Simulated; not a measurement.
CoNiGe2: balancing the decomposition

Computed with DFT PBE, scalar-relativistic, plane waves, PAW. Settings: cutoff 420 eV, Γ-centred meshes spaced at most about 0.3 Å⁻¹, and about 0.25 Å⁻¹ or finer for metals (2π included), Gaussian smearing. No spin polarisation.

The zero of energy is the elements' standard structures at the same level; no fitted shifts are applied.

All energies are static (0 K, no zero-point motion). The k mesh leaves some 4 meV/atom of noise in the energy of each metallic cell.

A trial structure of CoNiGe2 (reached from: Ni/Co ordered on a cell of NiGe; relaxed: space group Pmc2_1 (No. 26), a = 3.425 Å, b = 5.944 Å, c = 5.302 Å) has a formation energy of -0.272 eV/atom. At its composition the lowest mixture among the elements and 18 reference phases computed alike (others may be missing) consists of these:

```json
{"phase": "CoGe (C2/m)", "source": "Materials Project", "ΔE_f (eV/atom)": "-0.205"}
{"phase": "NiGe (Pnma)", "source": "Materials Project", "ΔE_f (eV/atom)": "-0.306"}
```

Question: Write the balanced decomposition and find its energy per atom, per formula unit and per mole of formula units.

Answer: Balancing Co, Ni and Ge gives CoNiGe2 → CoGe + NiGe. The left side holds 4 atoms, and the products take 2/4 (CoGe) and 2/4 (NiGe) of them. The mixture therefore lies at 2/4 × (-0.205) + 2/4 × (-0.306) = -0.256 eV/atom. The reaction energy is -0.256 − (-0.272) = 0.016 eV/atom. Times 4 atoms that is 0.064 eV per CoNiGe2, and times 96.485 it is 6 kJ per mole of CoNiGe2. Decomposition is uphill, so the structure is stable against the phases compared; others may be missing. A margin this small is within the errors of the functional.
